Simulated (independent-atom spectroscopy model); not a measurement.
Calculated: refractive index n = 1 − δ + i β from Henke atomic scattering factors, independent atoms; the tables cover 30 eV to 30 keV.

The intended calculation: Na₄ThW₄O₁₆, density 5.323 g/cm³, photon energy 9251.7 eV.

Question: This was typed. What does the program do?

```yaml
formula: Na4ThW4O16
density: 5.323   # g/cm3
photon_energy: 9.2517   # eV
```

Answer: It refuses the input: photon energy outside the tables. The energy was typed in keV where eV is read. The sound input gives δ = 1.038e-05 and β = 5.854e-07.
